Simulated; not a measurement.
### Question
Name crystals whose computed values (plane-wave PAW PBEsol) fall in these windows: B₀ by P(V) fit (GPa) 96 to 130; highest Γ mode, no LO–TO term (cm⁻¹) 280 to 370.

### Answer


```tsv
crystal	B₀ by P(V) fit (GPa)	highest Γ mode, no LO–TO term (cm⁻¹)
TiAl, CsCl type	119	323
Al2Cu, I4/mcm (Cu on 4a, Al on 8h)	109	325
AlNi, rock salt	121	286
```
Others may fit too.

Typed or built starts, not in the databases checked: AlNi, rock salt. Not the usual ambient phase: TiAl, CsCl type; AlNi, rock salt. Began spin-polarised and lost the moments: AlNi, rock salt. Perhaps ordered models of mixed-site phases: TiAl, CsCl type. Unstable at this level: TiAl, CsCl type; AlNi, rock salt. All cells were relaxed under the symmetry of their starts (and spin orders); stability against distortions was not tested throughout. Rows with no word on spin ran without spin polarisation.

Potentials: the earlier of the program's two PAW sets. The files were generated under PBE; for other functionals the program regenerates the frozen cores, and for LDA and PBEsol the local potential too.
